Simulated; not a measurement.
# Is this ZnSe5 stable against decomposition?

The calculation used DFT PBE, scalar-relativistic, plane waves, PAW. All cells share a 420 eV cutoff and Γ-centred k meshes spaced about 0.3 Å⁻¹ or finer (0.25 for metals, 2π included). No spin polarisation.

Formation energies are uncorrected and refer to the elements' standard structures at the same level.

All energies are static (0 K, no zero-point motion). The reference form of Se is held partly by dispersion forces, which this level lacks.

The competitors are the elements and 2 reference phases of this chemical system (from databases or known types: ZnSe, ZnSe2), relaxed at the same level; other known phases may be missing.

The candidate was reached from: a cell proposed by chemical analogy.

```
Zn Se
1.0
     2.94133   -2.92807    0.00000
     2.94133    2.92807    0.00000
    -2.40910    0.00000    9.82400
Zn Se
1 5
Direct
  0.12138 0.87862 0.00000
  0.39647 0.46530 0.67696
  0.21529 0.78471 0.50000
  0.53470 0.60353 0.32304
  0.55556 0.92341 0.86536
  0.07659 0.44444 0.13464
```

Problem. Is it stable, and against what?

Solution. Not stable. Its formation energy is -0.136 eV/atom. The lowest competing mixture at this composition is this:

| phase | space group | source | share of atoms | ΔE_f (eV/atom) |
| --- | --- | --- | --- | --- |
| Se | - | element | 0.6667 | 0.000 |
| ZnSe | F-43m (No. 216) | Materials Project | 0.3333 | -0.713 |

The mixture lies at -0.238 eV/atom, and the candidate lies 102 meV/atom above it. The candidate matches no cell in the subsets of the Crystallography Open Database and the Materials Project at hand. It is metastable at best. Phonons aren't part of this comparison. It holds Se–Se units of three or more atoms (shortest 2.42 Å).
